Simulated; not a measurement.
Screening note. A cold calorimeter or bolometer resolves small energies when its absorber holds little heat, and in an insulator that falls as (T/Θ)³.

The reference row is Ge. A cube of 1 mm edge at 1 K; all rows have a gap at this level.

Levels of theory: Debye temperature: r²SCAN, elastic tensor, Hill average; volume per atom, density: r²SCAN, relaxed cell.

Model phases, started by placing the elements on a structure type or from a typed cell, with no claim that they are known: 4H-ZnO. Runs started from generated or typed cells of the structure named: Ge. Of the phases: the Γ and L minima of Ge lie closer than these levels can tell, and the real crystal has its minimum at L. Spin–orbit coupling is left out unless named.

Working rules: C per volume = 1944 J/(K·mol)(T/Θ)³/(0.6022 V) = 3228 (T/Θ)³/V; thermodynamic noise = √(k_B T² C_total); relative noise = noise/noise_ref, taken from the noise as printed (for Ge and CdIn2O4 it is rounded to the nearest hundred).

| crystal | Debye temperature (K) | V (Å³/atom) | density (g/cm³) | C (J/K per cm³) | noise (eV) | noise (relative) |
|---|---|---|---|---|---|---|
| 4H-ZnO | 398 | 11.80 | 5.73 | 4.339e-6 | 1528 | 1.27 |
| CdIn2O4 (spinel) | 365 | 13.91 | 6.93 | 4.772e-6 | 1600 | 1.33 |
| Ge (diamond type), reference | 376 | 22.83 | 5.28 | 2.660e-6 | 1200 | 1.00 |
| LiNbO3 | 572 | 10.58 | 4.64 | 1.630e-6 | 936.4 | 1.13 |

Task: One entry in the column «noise (relative)» was worked out wrongly. Which, and what should it be?

Result: The row of LiNbO3 shows 1.13. From its own inputs, relative noise: 936.4/1200 = 0.78. The other rows agree with the rules.

With the correction: Ranking by relative noise, lowest first: LiNbO3 (0.78 ± 0.047), Ge (1.00 ± 0.060), 4H-ZnO (1.27 ± 0.077) ≈ CdIn2O4 (1.33 ± 0.080). The ± follows from allowances picked for this note (Debye temperature 4 %, volume per atom 1 %), carried to first order and added in quadrature, each row's own inputs moving alone; ≈ joins neighbours closer than their two ± added in quadrature. On this figure 1 of 3 candidates do clearly better than the reference.

Θ comes from averaged elastic constants. Free carriers, two-level defects, nuclear spins and metal films add heat capacity that the Debye law lacks. Where several phases of a formula are at hand, those over 0.1 eV/atom above the lowest were not drawn (by r²SCAN where it compared them, else by the largest value; a layered or molecular lowest phase counts only with a dispersion term); other phases could lie lower still. Each row is the phase named, which need not be the stable one under ambient conditions. The rows are a sample and no shortlist: familiar crystals first, some related and some not, whatever their agreement with measurement; tables with many equal figures were not kept. Limits of the draw: gap over 1 eV but for Si, Ge and GaAs, no magnets; for moduli and speeds, an anisotropy index under 2.5, no layered crystals; no unfamiliar magnets, and cubic perovskites only if shown or known to be stable. As a rule kept out of such tables: 4f compounds, open-shell compounds run without a Hubbard term, cells found unstable in the tests at hand, cells close to a higher symmetry, and runs set to a pressure or over 12 % in volume from the crystal's fullest run.
